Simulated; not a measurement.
Unnamed-code input:

Unnamed-code input:
```yaml
crystal:
  lattice:
    - [4.6420916387, 0.0, 0.0]
    - [0.0, 4.6420916387, 0.0]
    - [0.0, 0.0, 3.0560117879]
  atoms:
    - { symbol: Mg, position: [0.5, 0.5, 0.5] }
    - { symbol: Mg, position: [0.0, 0.0, 0.0] }
    - { symbol: F, position: [0.6965802964, 0.6965802964, 0.0] }
    - { symbol: F, position: [0.3034197036, 0.3034197036, 0.0] }
    - { symbol: F, position: [0.8034197036, 0.1965802964, 0.5] }
    - { symbol: F, position: [0.1965802964, 0.8034197036, 0.5] }
kpoints:
  mp_grid: { grid: [5, 5, 7] }
  band_path:
    path:
      - [[0.0, 0.0, 0.0], [0.0, 0.5, 0.0], [0.5, 0.5, 0.0], [0.0, 0.0, 0.0], [0.0, 0.0, 0.5], [0.0, 0.5, 0.5], [0.5, 0.5, 0.5], [0.0, 0.0, 0.5]]  # Γ-X-M-Γ-Z-R-A-Z
      - [[0.0, 0.5, 0.0], [0.0, 0.5, 0.5]]  # X-R
      - [[0.5, 0.5, 0.0], [0.5, 0.5, 0.5]]  # M-A
    npoints: 3
hamiltonian:
  xc: hse06
  pseudopotentials: { paw: { folder: ./paw }, kind: paw }
scf:
  n_extra_bands: 8
  occupations: { method: fixed }
checkpoint: { write: static.run }
output:
  forces: true
  stress: true
  eigenvalues: true
  dos:
    e_range: [-15.0, 12.0]
    de: 0.05
    projected: { site_lists: { cell: [F, Mg] } }
```

Output (shortened):

```
WARN output.stress: scf.convergence.dr2_threshold = 1e-7 eV (the SCF's general default) is looser than the 6e-10 eV advised for a printed stress (1e-10 eV for …
WARN output.stress: scf.exx.energy_threshold = 1e-6 eV is looser than the 6e-8 eV advised for a stress under a hybrid functional (1e-8 eV for each atom of the …
Pseudopotentials: kind: paw
Pseudopotential: Mg, paw, valence charge 10
Pseudopotential: F, paw, valence charge 7
Functional definition: HSE06
davidson cushion auto → on  (no smearing: the cushion is to keep the highest requested band from converging to the state above it …
Crystal: 6 atoms, lattice volume = 65.854 Å³
Basis set: ecut = 420 eV, 1259 PW (Γ), exchange–correlation on 64×64×48 points (8 copies of the dense FFT grid, shifted against one another)
Bands: 32, of which v1, the nominal top of the filled ones, is band 24 counted from 1 (23 counted from 0)
Symmetry: 16 space group operations
Space group: P42/mnm (ITA 136), of the structure as read, at distance tolerance 4.0e-5 Å
k-points: 24 of 175
PAW frozen core: Mg, regenerated for the run's functional, and the local potential with it
PAW frozen core: F, regenerated for the run's functional, and the local potential with it
Initial density: superposition of atomic densities (chi_scale 0.1, normalization cell, long waves kept (reshape's long-wave potential 0.01 eV rms))
Initial wavefunctions: pseudopotential atomic-orbital guess
Eigensolver: davidson
Functional: x = pbe(κ = 0.804, μ = 0.2195149727645171), c = pbe(β = 0.06672455060314922), warm-up for x = pbe(κ = 0.804, μ = 0.2195149727645171) + 0.25 (exact …
SCF iter   1: F=—  HF=-7092.720987 eV  |F-HF|=—  |Δ(HF+E_count)|=         —  Δρ=1.10e-1  dr2=5.30e0  ethr=1.00e-1  ⟨swp⟩=6.0  Hψ=2588  notcnv=0
preconditioner: auto → none
SCF iter   2: F=—  HF=-7091.115850 eV  |F-HF|=—  |Δ(HF+E_count)|=    1.61e0  Δρ=4.38e-2  dr2=8.81e-1  ethr=1.10e-2  ⟨swp⟩=3.2  Hψ=2078  notcnv=0
SCF iter   3: F=—  HF=-7091.074819 eV  |F-HF|=—  |Δ(HF+E_count)|=   4.10e-2  Δρ=1.77e-2  dr2=1.15e-1  ethr=1.83e-3  ⟨swp⟩=3.1  Hψ=2143  notcnv=0
iter 4 solved again at ethr=9.94e-6 eV; its pass at ethr=2.39e-4 eV (dr2=4.77e-3 eV) is discarded
SCF iter   4: F=-7091.096255 eV  HF=-7091.093126 eV  |F-HF|=3.13e-3  |Δ(HF+E_count)|=   1.83e-2  Δρ=3.27e-3  dr2=4.99e-3  ethr=9.94e-6  ⟨swp⟩=3.1  Hψ=3820  notcnv=0  defer=1
SCF 1 stopped early in 4 iterations: F = -7091.096255 eV  dr2 = 4.99e-3
Crystal: 6 atoms, lattice volume = 65.854 Å³
Initial density: handed on by an earlier stage of this run
Initial wavefunctions: those handed on with the density
Functional: x = pbe(κ = 0.804, μ = 0.2195149727645171) + 0.25 (exact − pbe) at short range (hse, ω = 0.20786987370883472 Å⁻¹), c = pbe(β = 0.06672455060314922); HSE06 as pw.x's `hse` composes it (authors' and Libxc's form: `xc: wpbeh`)
Exchange kernel: α = 0.2500, screened, ω = 0.2079 Å⁻¹, Wigner–Seitz truncation, v(0) = 1046.5181 eV·Å³, q-mesh 5×5×7, nearest image of the exchange supercell L …
Frozen-core exchange: fock
SCF iter   1: F=—  HF=-7091.283634 eV  |F-HF|=—  |Δ(HF+E_count)|=         —  Δρ=1.05e-2  dr2=6.94e-2  ethr=1.04e-4  ⟨swp⟩=4.6  Hψ=2932  notcnv=0
preconditioner: auto → none
SCF iter   2: F=—  HF=-7091.273009 eV  |F-HF|=—  |Δ(HF+E_count)|=   1.06e-2  Δρ=3.97e-3  dr2=5.63e-3  ethr=1.04e-4  ⟨swp⟩=3.0  Hψ=1823  notcnv=0
SCF iter   3: F=—  HF=-7091.281649 eV  |F-HF|=—  |Δ(HF+E_count)|=   8.64e-3  Δρ=4.76e-4  dr2=8.18e-5  ethr=9.69e-6  ⟨swp⟩=3.0  Hψ=2085  notcnv=0
SCF iter   4: F=—  HF=-7091.281698 eV  |F-HF|=—  |Δ(HF+E_count)|=   4.89e-5  Δρ=1.53e-4  dr2=7.97e-6  ethr=1.64e-7  ⟨swp⟩=3.9  Hψ=2505  notcnv=0
SCF iter   5: F=-7091.281690 eV  HF=-7091.281697 eV  |F-HF|=7.92e-6  |Δ(HF+E_count)|=   5.07e-7  Δρ=2.50e-5  dr2=7.30e-7  ethr=1.54e-8  ⟨swp⟩=3.0  Hψ=2054  notcnv=0
SCF 2 stopped early in 5 iterations: F = -7091.281690 eV  dr2 = 7.30e-7
  Residual-converged pass: ⟨swp⟩=3.8  Hψ=2120  notcnv=0  max |occ|·‖R‖ = 6.6e-6 eV (tolerance 6.7e-6 eV)  dr2=7.28e-7  dr2_onsite=2.09e-8  max |Δocc| = 0.0e0
hybrid outer 1: dexx = +1.017e-2 eV, tail = 8.87e-5 eV
Crystal: 6 atoms, lattice volume = 65.854 Å³
Exchange kernel: α = 0.2500, screened, ω = 0.2079 Å⁻¹, Wigner–Seitz truncation, v(0) = 1046.5181 eV·Å³, q-mesh 5×5×7, nearest image of the exchange supercell L …
Frozen-core exchange: fock
SCF iter   1: F=—  HF=-7091.281922 eV  |F-HF|=—  |Δ(HF+E_count)|=         —  Δρ=6.32e-5  dr2=1.04e-6  ethr=9.24e-7  ⟨swp⟩=2.7  Hψ=1724  notcnv=0
preconditioner: auto → none
SCF iter   2: F=—  HF=-7091.281922 eV  |F-HF|=—  |Δ(HF+E_count)|=   2.87e-8  Δρ=1.95e-5  dr2=1.48e-7  ethr=1.87e-9  ⟨swp⟩=4.0  Hψ=2716  notcnv=0
SCF iter   3: F=—  HF=-7091.281922 eV  |F-HF|=—  |Δ(HF+E_count)|=   3.51e-7  Δρ=5.13e-6  dr2=6.29e-9  ethr=2.53e-10  ⟨swp⟩=3.8  Hψ=2348  notcnv=0  defer=2
SCF iter   4: F=-7091.281922 eV  HF=-7091.281922 eV  |F-HF|=1.00e-9  |Δ(HF+E_count)|=   1.69e-9  Δρ=2.21e-6  dr2=1.77e-9  ethr=1.11e-11  ⟨swp⟩=3.1  Hψ=2097  notcnv=0  defer=1
SCF 3 converged in 4 iterations: F = -7091.281922 eV  dr2 = 1.77e-9
  Residual-converged pass: ⟨swp⟩=3.0  Hψ=1816  notcnv=0  max |occ|·‖R‖ = 7.4e-7 eV (tolerance 7.7e-7 eV)  dr2=1.75e-9  dr2_onsite=1.41e-10  max |Δocc| = 0.0e0
hybrid outer 2: dexx = +4.458e-7 eV, tail = 4.44e-8 eV, Δε = 2.26e-3 eV (about 9.48e-5 eV left of the loop's levels), ΔF = 6.74e-4 eV/Å (tail 3.92e-4)
the search or the solves at the SCF's close seem to have found levels that the self-consistency loop had missed (the run counts 3) …
NSCF: frozen V_eff on 30 k-points
hybrid SCF converged: 2 outer / 9 inner (+4 warm-up), last move |dexx| = 4.46e-7 eV, tail = 4.44e-8 eV
Stability not checked (fock_operator)
Free energy (F): -7091.281922 eV
Frozen-core exchange: fock
Harris-Foulkes:  -7091.281922 eV  (|F-HF|=1.00e-9)
Internal energy: -7091.281922 eV  (E = F + TS)
E sigma→0 (E₀):  -7091.281922 eV
Fermi energy:    0.527098 eV
--- Per-component energies (eV) ---
  E_band       = -961.393013
  E_kinetic    = 946.934078
  E_local      = -5536.310636  (includes V_loc(G=0)·N_el)
  E_nonlocal   = 731.323688
  E_hartree    = 1944.595161
  E_xc         = -292.831472
  E_vxc        = -372.628340  (∫ρ·V_xc dr)
  E_exx        = -210.904906  (= α·E_x^exact, valence–valence)
  E_paw        = -1285.398788  (= ΣΔE_a)
  E_vpaw       = -198.096729  (= ΣTr[D̂ρ^β])
  E_aug_tail   = 0.002525  (compensation charges beyond the density's cutoff)
  E_ewald      = -3388.501020
  E_core_change = -0.190553  (= ΣΔE_core)
  E_smearing   =  0.000000  (= −TS)
  E_closure    = 0.000000  (closes the sum)
  Σ components = -7091.281922   (vs F -7091.281922, Δ=-9.09e-13)
  [band-id]    e_kinetic+e_local+e_nonlocal+2·e_hartree+e_vxc+2·e_exx+e_vpaw+e_augmentation_tail = -961.394902   (vs E_band -961.393013, Δ=-1.89e-3)
--- Forces (eV/Å), atoms counted from 1 ---
  atom   1  Mg     0.00000000     0.00000000     0.00000000
  atom   2  Mg     0.00000000     0.00000000     0.00000000
  atom   3  F     -0.00192121    -0.00192121     0.00000000
  atom   4  F      0.00192121     0.00192121     0.00000000
  atom   5  F      0.00192121    -0.00192121     0.00000000
  atom   6  F     -0.00192121     0.00192121     0.00000000
  max |Σ_I F_I| component: 0.00e0 eV/Å
--- Stress (GPa, compression-positive) ---
        0.029335       0.000000       0.000000
        0.000000       0.029335       0.000000
        0.000000       0.000000      -0.006443
  P = ⅓ Tr σ = 0.0174 GPa (0.174 kbar)
  The stress holds the Pulay correction. Without it, at fixed plane waves, as pw.x and ABINIT print it: P = -0.1311 GPa
  The stress includes no estimate of the error left by incomplete SCF convergence: none is made under a hybrid functional.
--- Band table (eV; the first three rows and the last of 24) ---
  k-point 0: bands = ["-74.1392", "-74.1383", "-39.0710", "-39.0710", "-39.0458", "-39.0458", "-39.0421", "-39.0379", "-21.7338", "-20.8949", "-20.8949", "-20.8369", "-3.5860", "-2.0155", "-1.5732", "-1.5732", "-1.3663", "-1.3262", "-0.6673", "-0.6673", "-0.1504", "0.2368", "0.2368", "0.5271", "9.9134", "15.1754", "15.1754", "16.6708", "17.3683", "18.9597", "19.0361", "21.6986"]
  k-point 1: bands = ["-74.1387", "-74.1379", "-39.0686", "-39.0686", "-39.0504", "-39.0467", "-39.0457", "-39.0457", "-21.6573", "-20.8837", "-20.8837", "-20.8447", "-3.4544", "-1.8757", "-1.5556", "-1.5068", "-1.5068", "-1.4018", "-0.8433", "-0.8433", "-0.5150", "0.1644", "0.1644", "0.4256", "10.5169", "15.6462", "15.6462", "16.9442", "17.4037", "18.9530", "19.2280", "21.6941"]
  k-point 2: bands = ["-74.1376", "-74.1371", "-39.0690", "-39.0665", "-39.0629", "-39.0629", "-39.0457", "-39.0457", "-21.4579", "-20.8884", "-20.8584", "-20.8584", "-3.1065", "-1.9110", "-1.6827", "-1.4869", "-1.4507", "-1.4507", "-1.2327", "-1.0820", "-1.0820", "-0.0379", "-0.0379", "0.1223", "12.0047", "16.7645", "16.7645", "16.9170", "17.5569", "18.8814", "19.9290", "20.3621"]
  k-point 23: bands = ["-74.1366", "-74.1366", "-39.0836", "-39.0831", "-39.0578", "-39.0576", "-39.0464", "-39.0460", "-21.0753", "-21.0502", "-20.8839", "-20.8767", "-3.1817", "-3.1213", "-2.4244", "-2.4136", "-1.2511", "-0.9520", "-0.8353", "-0.6131", "-0.1916", "-0.1381", "-0.0044", "0.0282", "15.3938", "16.1430", "16.2826", "16.7008", "17.8613", "17.8936", "18.3640", "18.8092"]
  band table: 32 of 32 bands, residual norms ≤ 1.0e-3 eV
```

Cost: around 15 core-minutes (rough) on shared cores.

Space group P4_2/mnm (rutile). The cell was relaxed with HSE06 under the symmetry of its start.

Potentials: the earlier of the program's two PAW sets. The files were generated under PBE; for other functionals the program regenerates the frozen cores, and for LDA and PBEsol the local potential too.

The unnamed code is a plane-wave DFT program.
